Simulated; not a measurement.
As₂Ru in space group Pnnm (No. 58; Ru on 2a, As on 4g), plane-wave PAW PBE. The conduction-band minimum lies on the Γ–Z line, 50 % of the way from Γ, with 2 equivalent valleys. Second derivatives d²E/dk² of the lowest band at one valley (eV·Å²), along Cartesian directions:

```tsv
direction	d²E/dk²
[100]	17.55
[010]	2.424
[001]	9.792
[110]	9.969
[101]	13.67
[011]	6.109
```

Find the principal effective masses, the density-of-states mass and the conductivity mass.

Off-diagonal terms follow from H_xy = H[110] − (H_xx + H_yy)/2, and m*/mₑ = 7.620 eV·Å² over each eigenvalue: 0.43, 0.78, 3.1. One valley's DOS mass (m₁m₂m₃)^(1/3) = 1.0, conductivity mass 3/(Σ 1/mᵢ) = 0.77 mₑ.

What effective density of states Nc follows at 300 K for parabolic valleys?

Nc = 2.509e19 × 2 × (1.0)^(3/2) ≈ 5.0e19 cm⁻³.

The workflow started from an entry of the Crystallography Open Database (COD). Whether it is the stable phase at ambient conditions was not checked. The cell was relaxed with PBE under the symmetry of its start; its stability against distortions is not shown here. The run is not spin-polarised. Scalar-relativistic: spin–orbit coupling is off unless named, which matters more the heavier the elements.

Potentials: the later of the program's two PAW sets.

Edges and masses are those of Kohn–Sham bands, whose gap is no quasiparticle gap.
